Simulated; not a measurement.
# ThTe₂ (fluorite structure)

Computed with an electronic-structure code (plane waves, PAW, 420 eV cutoff): PBE, scalar-relativistic, no spin polarisation, 6×6×6 k-mesh, Gaussian smearing of 0.05 eV. The datasets are the program's generated set soft_2.

```xyz
3
Lattice="0.0000 3.7733 3.7733 3.7733 0.0000 3.7733 3.7733 3.7733 0.0000" Properties=species:S:1:pos:R:3 pbc="T T T"
Th    0.0000    0.0000    0.0000
Te    1.8867    1.8867    1.8867
Te    5.6600    5.6600    5.6600
```

This is a trial structure made by placing the elements on a prototype's sites, so it needn't be the stable form.

The run above is the reference. The same cell was run again with other input settings; several of them aren't fit for production, so the rows show the settings' effect and aren't properties of the material.

```tsv
keys changed	outcome	ΔE (meV/atom)	P (GPa)	gap on the mesh (eV)	cell moment (μB)	largest force component (eV/Å)	SCF iterations	rough core-seconds	new warnings
none (reference)	converged	0.0	-0.1	0.86	–	0.000	–	–	–
basis.ecutwfc: 420 → "450 eV"	converged	-0.4	-0.1	0.86	–	0.000	8	10	–
basis.ecutwfc: 420 → "700 eV"	converged	-1.0	-0.1	0.86	–	0.000	8	17	–
scf.lower_state_search: "standard"	converged	0.0	-0.1	0.86	–	0.000	8	9	–
scf.occupations.width: 0.05 → null; scf.occupations.method: "gaussian" → "tetrahedron"	converged	0.0	-0.1	0.86	–	0.000	8	8	band table not solved further; tetrahedron derivatives may miss energy slope
```

These changes also left energy (to 0.1 meV/atom), pressure, gap, moment and forces as in the reference: scf.mixing.algorithm: "anderson"; scf.mixing.beta: 0.7; scf.mixing.ndim: 8 | accuracy: "low"; scf.mixing.preconditioner: "kerker" | accuracy: "medium".

ΔE is the energy with the smearing extrapolated to zero. It is left out where the change alters the Hamiltonian or the spin treatment. The varied runs start from atomic densities (corrected by the program's trained start where that serves), with the default search for lower states unless a row changes it.

Q: What happens with these changes: basis.ecutwfc: 420 → "800 eV"; scf.algorithm: "density_mixing"?

A: outcome converged, ΔE (meV/atom) -1.0, P (GPa) -0.1, gap on the mesh (eV) 0.86, largest force component (eV/Å) 0.000, SCF iterations 8, rough core-seconds 15.

1 further run (cut off, refused for memory, with changed atoms or starts, or in doubt) is left out.

Of the reference: Semilocal functionals underestimate band gaps, commonly by a third or more. No spin–orbit coupling, a notable omission for heavy elements.
